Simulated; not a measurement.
**YNbTl: competing structures**

Method: DFT PBE, scalar-relativistic, plane waves, PAW. All cells share a 420 eV cutoff and Γ-centred k meshes spaced at most about 0.3 Å⁻¹ (about 0.25 or finer for metals, 2π included). Spin is collinear in cells that carry moments; the others ran without spin or lost their moments.

The zero of energy is the elements' standard structures at the same level; no fitted shifts are applied.

Temperature and zero-point effects are left out. Only the structures computed here compete, so a lower one can exist. Spin–orbit coupling, which can matter for Tl, is left out. The magnetic state reached may not be the lowest.

Invented guesses were relaxed alike, and ends that match in structure, energy and magnetic state were merged. ΔE counts from the first row. Coordination counts all near atoms (those within 1.25 times the shortest distance at each site; a plus sign parts nearer from farther groups). The ends were matched against large subsets of the Crystallography Open Database and the Materials Project, so a missing match doesn't prove that a structure is unreported.

```tsv
#	reached from	type and space group	atoms	Å³/atom	coordination	ΔE (meV/atom)	gap on mesh (eV)	moments	in databases
1	PrSiRu type (P4/nmm)	P4/nmm (No. 129)	6	24.5	Y 9, Nb 8+4, Tl 9	0	0.00	none	no match
2	NaBeAs type (P6_3/mmc)	P6_3/mmc (No. 194)	6	23.5	Y 5+6, Nb 2+12, Tl 5+6	213	0.00	none	no match
3	SmGePd type (P-6m2)	P-6m2 (No. 187)	3	24.6	Y 14, Nb 3+8, Tl 3+8	387	0.00	parallel, 0.8 μB	no match
4	LaCoSi type (P4/nmm)	P4/nmm (No. 129)	6	25.4	Y 9, Nb 9, Tl 12	627	0.00	none	no match
5	random cell	P4/mmm (No. 123)	3	32.8	Y 4+2, Nb 4, Tl 2	1355	0.00	none	no match
```

The lowest: Space group P4/nmm (No. 129), tetragonal, a = 4.221 Å, c = 8.261 Å. Y is surrounded by 4 Tl at 3.05 Å, 1 Tl at 3.31 Å, 4 Nb at 3.50 Å and 8 Y at 4.02–4.22 Å; around Nb lie 4 Nb at 2.98 Å, 4 Tl at 3.02 Å and 4 Y at 3.50 Å; Tl is surrounded by 4 Nb at 3.02 Å, 4 Y at 3.05 Å and 1 Y at 3.31 Å. Its energy over the elements is −0.08 eV/atom. Whether it is stable depends on the other phases of the system, which aren't compared here. An observed structure of this formula, if there is one, may be missing.

```
CELL_PARAMETERS angstrom
4.22141 0.00000 0.00000
0.00000 4.22141 0.00000
0.00000 0.00000 8.26137
ATOMIC_POSITIONS crystal
Y 0.50000 0.00000 0.66266
Y 0.00000 0.50000 0.33734
Nb 0.00000 0.00000 0.00000
Nb 0.50000 0.50000 0.00000
Tl 0.50000 0.00000 0.26203
Tl 0.00000 0.50000 0.73797
```

The second: Space group P6_3/mmc (No. 194), hexagonal, a = 5.215 Å, c = 5.996 Å. Around Y lie 5 Tl at 3.00–3.01 Å and 6 Nb at 3.36 Å; around Nb lie 2 Nb at 3.00 Å, 6 Tl at 3.36 Å and 6 Y at 3.36 Å; Tl has 5 Y at 3.00–3.01 Å and 6 Nb at 3.36 Å. Counting all near atoms, the first has Y 9, Nb 8+4, Tl 9 and the second has Y 5+6, Nb 2+12, Tl 5+6. Cells relaxed within their symmetry can be saddle points. Some candidate types were left out of the draw beforehand, so a known form may be missing.
